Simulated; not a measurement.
Input:

MoSe₂ (2H-MoS2 type, space group P6_3/mmc)

```
CELL_PARAMETERS angstrom
      3.30541     0.00000     0.00000
     -1.65270     2.86257     0.00000
      0.00000     0.00000    13.09573
ATOMIC_POSITIONS crystal
  Mo 0.33333 0.66667 0.25000
  Mo 0.66667 0.33333 0.75000
  Se 0.33333 0.66667 0.62344
  Se 0.66667 0.33333 0.12344
  Se 0.66667 0.33333 0.37656
  Se 0.33333 0.66667 0.87656
```

This relaxed cell (volume V₀) is scaled evenly in all directions, its shape held. The atoms relax within the cell's symmetry.

Calculation: r2SCAN+rVV10 (plane waves to 500 eV, PAW, scalar-relativistic). k mesh 11×11×3 (Γ-centred), Fermi-Dirac smearing 0.05 eV. The energy includes the smearing's −TS. Compression counts positive. With the shape held, the modulus is that of even scaling; a crystal free to change shape is softer. MoSe2 is run without spin polarisation. MoSe2 was relaxed with its symmetry unable to fall. The zero of ΔE is the relaxed starting cell.

The scan covers V/V₀ from 0.940 to 1.060 in 9 points.

What is ΔE at V/V₀ = 0.940?

15.9 meV/atom.

What is ΔE at V/V₀ = 1.060?

12.9 meV/atom.

What pressure does the cell carry at V/V₀ = 0.940?

4.35 GPa.

(Under strain, the slope of the energy per volume gives the stress and its curvature an elastic modulus.)
